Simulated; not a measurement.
In3GaSbN and its competing phases

Method: DFT PBE, scalar-relativistic, plane waves, PAW. All cells share a 420 eV cutoff and Γ-centred k meshes spaced at most about 0.3 Å⁻¹ (about 0.25 or finer for metals, 2π included). No spin polarisation.

Energies over the elements count from the elements' standard structures at the same level (N₂ as a molecule), with no fitted energy shifts.

Temperature and zero-point effects are left out. Spin–orbit coupling, which can matter for Sb, is left out.

The competitors are the elements and 18 reference phases of this chemical system (from databases or known types, among them Ga2SbN, Ga3Sb, GaN, GaSb, GaSb3, In2Sb, In3Ga, In3GaN4), relaxed at the same level; other known phases may be missing.

The candidate was reached from: random cell.

```
In Ga Sb N
1.0
     3.88947    0.00000    0.00000
     0.00000    3.88947    0.00000
     0.00000    0.00000    9.98281
In Ga Sb N
3 1 1 1
Cartesian
  0.0000 0.0000 7.8042
  0.0000 0.0000 2.1786
  1.9447 1.9447 0.0000
  0.0000 0.0000 4.9914
  1.9447 1.9447 4.9914
  0.0000 0.0000 0.0000
```

Q: Into what would it decompose?

A: Its formation energy is 0.463 eV/atom. The lowest competing mixture at this composition is this:

```json
{"phase": "In", "space group": "-", "source": "element", "share of atoms": "0.3333", "ΔE_f (eV/atom)": "-0.0017"}
{"phase": "GaN", "space group": "P6_3mc (No. 186)", "source": "Materials Project", "share of atoms": "0.3333", "ΔE_f (eV/atom)": "-0.443"}
{"phase": "InSb", "space group": "F-43m (No. 216)", "source": "COD", "share of atoms": "0.3333", "ΔE_f (eV/atom)": "-0.128"}
```

The lowest database cell of In (-0.0017) lies slightly below the reference, hence the non-zero entry.

The mixture lies at -0.191 eV/atom, and the candidate lies 0.65 eV/atom above it. The candidate matches no cell in the subsets of the Crystallography Open Database and the Materials Project at hand. The margin is far too high for a likely synthesis.
